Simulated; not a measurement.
With DFT-PBEsol with PAW potentials, AlAs in the wurtzite structure (P6_3mc) relaxes to a = 4.004 Å, c = 6.579 Å. Al has 4 nearest neighbours from 2.45 Å (tetrahedral); As has 4 nearest neighbours from 2.45 Å (tetrahedral). Against the elements it lies at -430 meV/atom, with no fitted shifts.

The Kohn–Sham gap is 1.62 eV (indirect). The valence maximum lies at Γ and the conduction minimum on the L–M line, 26 % of the way from L (6 equivalent valleys). The screened hybrid HSE06 puts the gap at 2.40 eV. Gap from PBEsol with spin–orbit coupling: 1.52 eV. Electrons at the band edge weigh 0.19, 0.22, 3.1 mₑ (principal values).

An equation-of-state fit gives a bulk modulus of 72.0 GPa. The relaxed-ion elastic constants in GPa are C11 = 128, C12 = 50.4, C13 = 36.3, C33 = 147, C44 = 31.0. The elastic constants imply a Debye temperature near 375 K. Perturbation theory gives ε∞ = 9.36 (xx = yy), 10.2 (zz). Born charges are Al +2.16, As -2.16 e. Bader charges are Al +1.96, As -1.96 e.

The workflow started from a Materials Project entry (that database holds measured and hypothetical structures alike); the Crystallography Open Database copy checked does not list it. It is not the phase usual at ambient conditions (space group No. 216). The cell was relaxed with PBEsol under the symmetry of its start; its stability against distortions is not shown here. The references are the lowest solids computed at this level, not always the standard phases. Scalar-relativistic: spin–orbit coupling is off unless named, which matters more the heavier the elements.

Potentials: the later of the program's two PAW sets.
